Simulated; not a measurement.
Ce (fcc (Cu type), Fm-3m) at seven volumes, plane-wave PAW r²SCAN+D4, scaled uniformly. One row is withheld.

```
V (Å³/atom)  P (GPa)
-----------  -------
22.702          5.38
23.450          3.24
24.199             ?
24.947          0.00
25.696         -1.23
26.444         -2.27
27.193         -3.16
```

Task: Fit the shown pressures and predict the withheld one.

Result: P = (3/2)B₀(x^(7/2) − x^(5/2))[1 + (3/4)(B′ − 4)(x − 1)] with x = (V₀/V)^(2/3). Least squares on the six rows gives V₀ = 24.948 Å³/atom, B₀ = 45.1 GPa, B′ = 4.91. At V = 24.199, x = 1.0205 and P = 1.48 GPa. The run itself gave 1.47 GPa.

The r²SCAN+D4 relaxation kept the symmetry of its start. The workflow began spin-polarised and lost its moments. The volume lies over 15 % below that of the usual cell of this phase: another minimum, or an error of the functional. The 4f shell is in the valence. No Hubbard U is applied. The pairwise dispersion correction was not fitted to metals. Scalar-relativistic: spin–orbit coupling is off unless named, which matters more the heavier the elements.

Potentials: the later of the program's two PAW sets.
